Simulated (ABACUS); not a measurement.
Consider a self-consistent single point of CdTe (F-43m, 8 atoms in the cell; from Materials Project mp-406, changed as shown).

```
CdTe
1.0
    6.43295     0.00000     0.00000
    0.00000     6.43295     0.00000
    0.00000     0.00000     6.43295
Cd Te
4 4
Direct
  0.00000   0.00000   0.00000
  0.00000   0.50000   0.50000
  0.50000   0.00000   0.50000
  0.50000   0.50000   0.00000
  0.25000   0.25000   0.75000
  0.25000   0.75000   0.25000
  0.75000   0.25000   0.25000
  0.75000   0.75000   0.75000
```

Level of theory: ABACUS 3.10.1 with PBE, numerical atomic orbitals SZP (confined pseudo-atomic orbitals with Gaussian additions; energy shift 0.003 Ry), PseudoDojo 0.5 standard norm-conserving PBE (tails mended) pseudopotentials.

ABACUS settings:

```
setting                                                               value
---------------  ----------------------------------------------------------
basis                  SZP numerical atomic orbitals, energy shift 0.003 Ry
KPT                                                       Gamma 4 4 4 0 0 0
basis_type                                                             lcao
dft_functional                                                          PBE
ecutwfc                                                              100 Ry
smearing_method                                                          fd
smearing_sigma                                                0.00146997 Ry
potentials       PseudoDojo 0.5 standard norm-conserving PBE (tails mended)
symmetry                                                                  1
symmetry_prec                                                         1e-05
ks_solver                                                           genelpa
scf_nmax                                                                100
scf_thr                                                             1.0e-06
mixing_type                                                         broyden
```

Results:

```
Property                                                  Result
------------------------------------------------  --------------
Number of valence electrons                                  144
Number of bands                                               87
Number of k-points after the program's reduction              10
Size of the basis                                            164
Number of SCF iterations                                       7
Free energy E − TS                                -30490.5769 eV
Top of the valence band (on the code's own zero)         7.82 eV
Gap on the k-point mesh                                  1.27 eV
Pressure                                                5.28 GPa
```

Stress (GPa, positive for compression):
```
5.28  0.00  0.00
0.00  5.28  0.00
0.00  0.00  5.28
```

The gap is read on the k-point mesh of the run and can differ from the gap over the whole zone at this level.

For comparison: a first run was changed to give this one (lattice scaled by 0.98), and from it to this one the free energy rises by 48.4 meV/atom, the pressure goes from 2.32 to 5.28 GPa and the gap on the mesh goes from 0.987 to 1.265 eV.

Spin-orbit coupling is left out, which matters for bands and gaps with elements this heavy. The atom-centred basis is finite, which shifts total energies, pressures and gaps against plane waves. A single-zeta basis is rough, for pressures and forces above all. The structure comes from a collection of computed structures, made at another level of theory; the collection holds predicted forms beside known ones.

Cost on one core: around 22 core-seconds (rough).

The atomic orbitals were generated for these runs; they are not ABACUS's published sets and were checked against plane waves on a few crystals only.

“Tails mended”: in these copies of the files the far tail of each local potential was reset to the Coulomb form.
